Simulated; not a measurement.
**Screening candidate structures of V2S3**

Level of theory: DFT PBE, scalar-relativistic, plane waves, PAW. The screen uses 420 eV, coarse Γ-centred meshes (up to 0.6 Å⁻¹ on the start cell), Gaussian smearing of 0.15 eV, tolerances of 0.08 eV/Å and 0.8 GPa and 16 steps at most, with the symmetry of each start kept. Magnetic atoms start with parallel moments. Energies are free energies per atom, good to about 0.1 eV/atom between metallic cells, end volumes are rough, and groups of ends are read at 0.1 Å.

The candidates are structure types from databases with the species swapped and random cells on Wyckoff sites, with guessed sizes. Not shown: 4 further candidates, unfinished, in doubt or set aside.

```tsv
#	made from	sites	V start (Å³/atom)
1	random sites (Pmmm)	V 2q; S 2s, 1c	21.6
2	random sites (P6/mmm)	V 2e; S 2d, 1a	23.0
3	random sites (P4/mmm)	V 1b, 1c; S 2g, 1a	23.1
4	Eu3Ag2 cell (P4/mbm)	V 4g; S 4h, 2a	24.1
5	random sites (P6/mmm)	V 3f, 1b; S 6k	22.7
6	random sites (Cmmm)	V 4j; S 4l, 2c	20.0
7	Sr2Pb3 cell (P4/mbm)	V 4g; S 4h, 2b	21.9
8	random sites (Cmmm)	V 4f; S 4l, 2c	23.8
9	random sites (P-4m2)	V 2f; S 2g, 1d	22.2
10	random sites (I4/mmm)	V 4d; S 4c, 2a	19.0
11	random sites (P-4m2)	V 2e; S 2g, 1c	20.9
12	random sites (Fmmm)	V 8h; S 8i, 4a	19.5
13	random sites (Pmmm)	V 2p; S 2r, 1e	23.4
14	random sites (R-3m)	V 3b, 3a; S 9d	22.7
15	random sites (P-6m2)	V 2i; S 2h, 1a	23.9
16	random sites (Pmm2)	V 2f; S 2g, 1b	21.4
17	random sites (P-6m2)	V 1b, 1c; S 2i, 1f	23.4
18	random sites (P6mm)	V 2b; S 1a, 1a, 1a	21.4
19	random sites (Pm-3m)	V 1b, 1a; S 3c	19.7
```

Task: Which candidates end lowest after the short relaxation, and how do the others rank?

Result: The lowest end, though stopped early, has space group P-6m2 (No. 187) and 16.7 Å³/atom; only candidate 15 reaches it. The lowest start before relaxing, candidate 19, ends 0.74 eV/atom higher, so unrelaxed energies would have misled.

```csv
#,E start (eV/atom),E end (eV/atom),end group,V end (Å³/atom),finished,same end as
15,1.10,0.00,P-6m2,16.7,stopped early,-
4,1.28,0.24,P4/mbm,14.2,yes,-
12,2.13,0.40,Fmmm,22.3,yes,-
17,1.45,0.45,P-6m2,22.7,yes,-
7,1.44,0.64,P4/mbm,14.9,yes,-
13,2.42,0.72,Pmmm,20.4,yes,-
19,0.75,0.74,Pm-3m,18.8,yes,-
14,0.92,0.74,Pm-3m,18.7,yes,19
5,3.18,0.76,P6/mmm,20.6,stopped early,-
16,4.93,0.77,Pmm2,32.0,yes,-
2,1.45,0.79,P6/mmm,21.1,yes,-
1,1.73,0.82,Pmmm,19.9,stopped early,-
18,1.74,0.88,P6mm,21.9,yes,-
3,3.39,1.00,P4/mmm,22.5,stopped early,-
9,1.49,1.07,P-4m2,19.1,yes,-
11,1.23,1.13,P-4m2,21.2,yes,-
6,1.55,1.26,P6/mmm,23.0,yes,-
10,1.53,1.27,I4/mmm,22.3,yes,-
8,2.26,1.57,Cmmm,29.8,yes,-
```

Energies count from the lowest end; groups are read at 0.1 Å. Cells stopped early, at the step cap or the time limit, are upper bounds. Ends are matched loosely, so a merged end can be a slightly distorted copy, and ends listed apart can be strained forms of one structure.

Weakly bound directions are ill-defined at this level, which has no dispersion term (Fmmm, P-6m2), and this can change margins and order among such cells. No Hubbard U is applied to the 3d shell of V. Other magnetic orders may lie lower. The runs shown took about 30 CPU minutes on Arm Neoverse V1, a shared host. Some types were kept out of the candidates beforehand, so the set may lack a known form.
